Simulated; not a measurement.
**Computed properties of Pd**

Pd:
```xyz
4
Lattice="2.7519 0.0000 0.0000 -1.3760 2.3832 0.0000 0.0000 0.0000 9.0698" Properties=species:S:1:pos:R:3 pbc="T T T"
Pd     0.0000     0.0000     0.0000
Pd     0.0000     0.0000     4.5349
Pd     0.0000     1.5888     2.2675
Pd     1.3760     0.7944     6.8024
```
The run started spin-polarised and ended ferromagnetic.

Space group P6_3/mmc (No. 194), dhcp (α-La type); conventional cell a = b = 2.752 Å, c = 9.070 Å, α = β = 90.00°, γ = 120.00°.

Method: DFT-r²SCAN+D4 with PAW potentials. Geometry: relaxed at this level of theory. Other levels are named where they apply.

### Cell and energy

```json
{
 "volume_per_atom": "14.87 Å³",
 "density": "11.88 g/cm³"
}
```

### Electronic structure

```json
{
 "electronic_character": "metallic (no gap)",
 "Density of states at the Fermi level": "1.3 states/eV per atom (mean over ±0.08 eV)"
}
```

### Magnetism

```json
{
  "magnetic_order": "ferromagnetic",
  "net_moment": "0.43 μB per atom"
}
```

### Mechanics

```json
{
 "Bulk modulus (Birch–Murnaghan fit)": "188 GPa",
 "Pressure derivative B′": "5.5"
}
```

The workflow started from a Materials Project entry (that database holds measured and hypothetical structures alike); the Crystallography Open Database copy checked does not list it. It is not the phase usual at ambient conditions (space group No. 225). The r²SCAN+D4 relaxation kept the symmetry of its start; its stability against distortions is not shown here. Spin order of the final state: ferromagnetic, the only order run, not a proven ground state. Other orbital occupations within this spin state were not tried. The pairwise dispersion correction was not fitted to metals. Axis ratios of metals converge slowly with the k-mesh, so a and c are less sure than the volume. Spin–orbit coupling is left out wherever it is not named.

Potentials: the later of the program's two PAW sets.
